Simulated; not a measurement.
MgCdS$_{2}$:
```xyz
4
Lattice="4.0939 0.0000 0.0000 -2.0469 3.5454 0.0000 0.0000 0.0000 6.6287" Properties=species:S:1:pos:R:3 pbc="T T T"
Cd     0.0000     2.3636     0.0459
S      0.0000     2.3636     2.5938
Mg     2.0469     1.1818     3.3188
S      2.0469     1.1818     5.7742
```

Relaxed with r²SCAN.

Problem. Map the electron localisation function on the plane through (0.333, 0.667, 0.007) spanned by u = [0, 0, 1] and v = [1, -1, 0] in lattice vectors, from DFT-r²SCAN with PAW potentials.

Solution. x is the fraction of u, y of v (the angle between them is 90°; rows are the nearest grid lines); atoms in the plane: Cd at (0.00, 0.00), S at (0.38, 0.00), Mg at (0.49, 0.33), S at (0.86, 0.33).
```
y \ x   0.000  0.0909  0.182  0.273   0.364  0.455  0.545  0.636  0.727  0.818  0.909   1.00
------  -----  ------  -----  -----  ------  -----  -----  -----  -----  -----  -----  -----
1.00    0.974   0.434  0.216  0.860  -0.001  0.387  0.772  0.179  0.030  0.183  0.439  0.974
0.914   0.436   0.317  0.223  0.830   0.716  0.846  0.744  0.113  0.029  0.123  0.307  0.436
0.857   0.256   0.192  0.185  0.690   0.812  0.824  0.618  0.055  0.024  0.081  0.148  0.256
0.771   0.080   0.065  0.048  0.189   0.364  0.377  0.153  0.017  0.015  0.032  0.060  0.080
0.686   0.015   0.009  0.006  0.010   0.016  0.018  0.013  0.007  0.007  0.011  0.015  0.015
0.629   0.020   0.011  0.007  0.011   0.019  0.022  0.016  0.008  0.010  0.017  0.023  0.020
0.543   0.213   0.043  0.013  0.024   0.045  0.052  0.035  0.044  0.248  0.422  0.425  0.213
0.457   0.701   0.188  0.017  0.037   0.049  0.027  0.021  0.235  0.766  0.814  0.835  0.701
0.371   0.822   0.403  0.020  0.030   0.027  0.298  0.342  0.142  0.909  0.302  0.272  0.822
0.314   0.822   0.423  0.021  0.028   0.037  0.224  0.294  0.132  0.917  0.147  0.100  0.822
0.229   0.719   0.191  0.040  0.290   0.252  0.074  0.056  0.204  0.818  0.850  0.882  0.719
0.143   0.178   0.149  0.178  0.742   0.887  0.892  0.618  0.059  0.288  0.452  0.184  0.178
0.0857  0.431   0.304  0.223  0.841   0.787  0.883  0.764  0.097  0.054  0.129  0.281  0.431
0.000   0.974   0.434  0.216  0.860  -0.001  0.387  0.772  0.179  0.030  0.183  0.439  0.974
```

The density is the valence pseudo-density with augmentation charge, so density and ELF within about 1 Å of a nucleus are not all-electron values.

Space group P3m1. The start of the workflow was typed in or built on a structure type; neither database checked (COD, Materials Project) lists it. Its standing as an ambient phase is unchecked. The cell was relaxed with r²SCAN under the symmetry of its start; its stability against distortions is not shown here. The volume moved by 24 % from the start of the relaxation.

Potentials: the earlier of the program's two PAW sets. The files were generated under PBE; for other functionals the program regenerates the frozen cores, and for LDA and PBEsol the local potential too.
